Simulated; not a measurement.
A starting guess for Ag:

```yaml
crystal:
  lattice:
    - [0.00000, 3.71569, 3.71569]
    - [3.71569, 0.00000, 3.71569]
    - [3.71569, 3.71569, 0.00000]
  atoms:
    - { symbol: Ag, position: [0.75000, 0.75000, 0.75000] }
    - { symbol: Ag, position: [0.50000, 0.50000, 0.50000] }
    - { symbol: Ag, position: [0.12500, 0.62500, 0.12500] }
    - { symbol: Ag, position: [0.12500, 0.12500, 0.12500] }
    - { symbol: Ag, position: [0.62500, 0.12500, 0.12500] }
    - { symbol: Ag, position: [0.12500, 0.12500, 0.62500] }
```

Task: What pressure does PBE (plane waves, PAW) find here?

Result: 12.4 GPa.

Task: Cell and atoms are relaxed under the start's symmetry. What changes?

Result: The volume grows by 12.2 % and the energy changes by -71 meV/atom; space group Fd-3m. Structure at the end of this first relaxation, on an 8×8×8 k-mesh:
```yaml
crystal:
  lattice:
    - [0.00000, 3.86066, 3.86066]
    - [3.86066, 0.00000, 3.86066]
    - [3.86066, 3.86066, 0.00000]
  atoms:
    - { symbol: Ag, position: [0.75000, 0.75000, 0.75000] }
    - { symbol: Ag, position: [0.50000, 0.50000, 0.50000] }
    - { symbol: Ag, position: [0.12500, 0.62500, 0.12500] }
    - { symbol: Ag, position: [0.12500, 0.12500, 0.12500] }
    - { symbol: Ag, position: [0.62500, 0.12500, 0.12500] }
    - { symbol: Ag, position: [0.12500, 0.12500, 0.62500] }
```

The start of the workflow was typed in or built on a structure type; neither database checked (COD, Materials Project) lists it. It is not the phase usual at ambient conditions (space group No. 225). Symmetry was held in the PBE relaxation; its stability against distortions is not shown here. The run is not spin-polarised.

Potentials: the earlier of the program's two PAW sets.
